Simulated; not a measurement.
A run. Input:

Input:
```yaml
crystal:
  lattice:
    - [3.078437822, 0.0, 0.0]
    - [-1.539218911, 2.6660053578, 0.0]
    - [0.0, 0.0, 40.0]
  periodic: [true, true, false]
  atoms:
    - { symbol: N, position: [0.6666666667, 0.3333333333, 0.412569097] }
    - { symbol: Si, position: [0.0, 0.0, 0.4238761105] }
    - { symbol: N, position: [0.0, 0.0, 0.4674004712] }
    - { symbol: Hf, position: [0.3333333333, 0.6666666667, 0.4972739442] }
    - { symbol: N, position: [0.6666666667, 0.3333333333, 0.5268852572] }
    - { symbol: Ge, position: [0.6666666667, 0.3333333333, 0.573174229] }
    - { symbol: N, position: [0.0, 0.0, 0.587430903] }
kpoints:
  mp_grid: { grid: [12, 12, 1] }
hamiltonian:
  xc: r2scan
  dispersion: d4
  pseudopotentials: { kind: paw }
scf:
  occupations: { method: fixed }
checkpoint: { read: static.run }
output: { write_density: true, elf: true, volumetric_format: npy }
```

Output (shortened):

```
Pseudopotential: N, paw, valence charge 5
Pseudopotential: Si, paw, valence charge 4
Pseudopotential: Hf, paw, valence charge 26
Pseudopotential: Ge, paw, valence charge 14
Functional definition: r2SCAN
Crystal: 7 atoms, lattice volume = 328.285 Å³
Basis set: ecut = 500 eV, 8437 PW (Γ), exchange–correlation on 96×96×1200 points (64 copies of the dense FFT grid, shifted against one another)
Bands: 39, of which v1, the nominal top of the filled ones, is band 32 counted from 1 (31 counted from 0)
Symmetry: 6 space group operations
Space group: P3m1 (ITA 156), of the structure as read, at distance tolerance 6.9e-5 Å
k-points: 19 of 144 (time reversal used)
Stability of the state it starts from, as read at its close in the unpolarized treatment …
iter 1 solved again at ethr=2.49e-7 eV; its pass at ethr=3.10e-3 eV (dr2=1.59e-4 eV) is discarded
SCF iter   1: F=—  HF=-22221.474394 eV  |F-HF|=—  |Δ(HF+E_count)|=         —  Δρ=1.74e-6  dr2=1.51e-8  dr2_τ=9.37e-10  ethr=2.49e-7  ⟨swp⟩=6.5  Hψ=7681  notcnv=0  defer=95
preconditioner: auto → Resta (q_TF=auto, 2.078 Å⁻¹)
SCF iter   2: F=—  HF=-22221.474222 eV  |F-HF|=—  |Δ(HF+E_count)|=   1.72e-4  Δρ=1.49e-6  dr2=2.62e-8  dr2_τ=1.61e-9  ethr=2.36e-11  ⟨swp⟩=28.1  Hψ=6635  notcnv=0
SCF iter   3: F=-22221.474222 eV  HF=-22221.474222 eV  |F-HF|=2.40e-9  |Δ(HF+E_count)|=   3.58e-9  Δρ=7.28e-7  dr2=2.64e-9  dr2_τ=2.70e-10  ethr=2.36e-11  ⟨swp⟩=2.8  Hψ=2134  notcnv=0
SCF 1 converged in 3 iterations: F = -22221.474222 eV  dr2 = 2.64e-9
SCF converged after 3 iterations
Stability not checked: this state was not tested for a lower state beside it, because too few of the mixer's solves of this state at the end of the SCF gave a …
Free energy (F): -22221.474222 eV
Harris-Foulkes:  -22221.474222 eV  (|F-HF|=2.40e-9)
Internal energy: -22221.474222 eV  (E = F + TS)
E sigma→0 (E₀):  -22221.474222 eV
Fermi energy:    -6.572604 eV
--- Per-component energies (eV) ---
  E_band       = -1341.971905
  E_kinetic    = 1112.288290
  E_local      = -349104.806304  (includes V_loc(G=0)·N_el)
  E_nonlocal   = -619.034527
  E_hartree    = 173491.147967
  E_xc         = -646.348457
  E_vxc        = -755.169159  (∫ρ·V_xc dr)
  E_paw        = -10028.284770  (= ΣΔE_a)
  E_vpaw       = 1002.129756  (= ΣTr[D̂ρ^β])
  E_aug_tail   = 0.000089  (compensation charges beyond the density's cutoff)
  E_vtau       = 40.333722  (kinetic-family band-sum trace: ∫τ·v_τ [+ j·A + Jᵃ·Aᵃ] dr)
  E_ewald      = 163575.111377
  E_disp       = -0.588951  (pairwise vdW)
  E_core_change = -0.958935  (= ΣΔE_core)
  E_smearing   =  0.000000  (= −TS)
  E_closure    = 0.000000  (closes the sum)
  Σ components = -22221.474222   (vs F -22221.474222, Δ=0.00e0)
  [band-id]    e_kinetic+e_local+e_nonlocal+2·e_hartree+e_vxc+e_vpaw+e_augmentation_tail+e_vtau = -1341.962198   (vs E_band -1341.971905, Δ=9.71e-3)
--- Band table (eV; the first three rows and the last of 19) ---
  k-point 0: bands = ["-68.8745", "-37.1410", "-36.6165", "-36.6165", "-31.8785", "-31.8174", "-31.8174", "-31.6525", "-31.6525", "-24.7179", "-24.1675", "-22.0253", "-20.5960", "-17.2184", "-17.1871", "-17.1871", "-17.1578", "-17.1107", "-17.1107", …
  k-point 1: bands = ["-68.8698", "-37.1241", "-36.6942", "-36.6318", "-31.8787", "-31.8160", "-31.8107", "-31.6555", "-31.6527", "-24.6060", "-24.0694", "-21.9131", "-20.6244", "-17.2122", "-17.1846", "-17.1829", "-17.1553", "-17.1161", "-17.1116", …
  k-point 2: bands = ["-68.8570", "-37.0781", "-36.9001", "-36.6735", "-31.8837", "-31.8081", "-31.7925", "-31.6638", "-31.6531", "-24.2786", "-23.7857", "-21.6184", "-20.7012", "-17.1968", "-17.1756", "-17.1717", "-17.1499", "-17.1275", "-17.1172", …
  k-point 18: bands = ["-68.7951", "-37.3539", "-37.3486", "-36.8467", "-31.8925", "-31.7638", "-31.7443", "-31.6746", "-31.6728", "-21.6084", "-21.5991", "-21.1352", "-21.0297", "-17.2011", "-17.1545", "-17.1528", "-17.1308", "-17.1297", "-17.0939", …
  ° read free of the cell's end (the report's vacuum.weakly_bound_levels)
```

Cost: very roughly 70 core-seconds on shared cores.

The layer was typed in or built on a layer type; whether it exists free-standing was not checked. Symmetry was held in the r²SCAN+D4 relaxation; whether a distortion lowers the energy is not shown. No spin polarisation was allowed. Spin–orbit coupling is left out wherever it is not named.

Potentials: the later of the program's two PAW sets.

The program is a plane-wave DFT code.
